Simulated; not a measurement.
## Computed properties of AlMo2N

AlMo$_{2}$N:
```
AlMo2N
1.0
    2.85317     0.00000     0.00000
   -1.42659     2.47092     0.00000
    0.00000     0.00000    14.61733
Al Mo N
2 4 2
Direct
  0.33333   0.66667   0.75000
  0.66667   0.33333   0.25000
  0.33333   0.66667   0.09569
  0.66667   0.33333   0.59569
  0.66667   0.33333   0.90431
  0.33333   0.66667   0.40431
  0.00000   0.00000   0.00000
  0.00000   0.00000   0.50000
```

Space group P6_3/mmc (No. 194); conventional cell a = b = 2.853 Å, c = 14.617 Å, α = β = 90.00°, γ = 120.00°.

Method: PBE (plane waves, PAW). Geometry: relaxed at this level of theory. Other levels are named where they apply.

**Cell and energy**

```
Quantity                                                       Value
-----------------------------------------------------  -------------
Volume per atom                                             12.88 Å³
Density                                                   7.51 g/cm³
Formation energy from the elements (no fitted shifts)  -0.20 eV/atom
```

**Electronic structure**

```
Item                                                                         Value
------------------------------------  --------------------------------------------
Electronic character                                             metallic (no gap)
Density of states at the Fermi level  0.95 states/eV per atom (mean over ±0.08 eV)
Gap with spin–orbit coupling                                       none (metallic)
```

**Magnetism**

```
Quantity                                          Result
--------------  ----------------------------------------
Magnetic order  non-magnetic (starting moments vanished)
```

**Mechanics**

```
Quantity                              Value
----------------------------------  -------
Bulk modulus (Birch–Murnaghan fit)  218 GPa
Pressure derivative B′                  5.2
```

The start of the workflow was typed in or built on a structure type; neither database checked (COD, Materials Project) lists it. Its standing as an ambient phase is unchecked. The cell was relaxed with PBE under the symmetry of its start; its stability against distortions is not shown here. The workflow began spin-polarised and lost its moments. The volume moved by 16 % from the start of the relaxation. The references are the lowest solids computed at this level, not always the standard phases (solids in place of the gases). Scalar-relativistic: spin–orbit coupling is off unless named, which matters more the heavier the elements.

Potentials: the earlier of the program's two PAW sets.
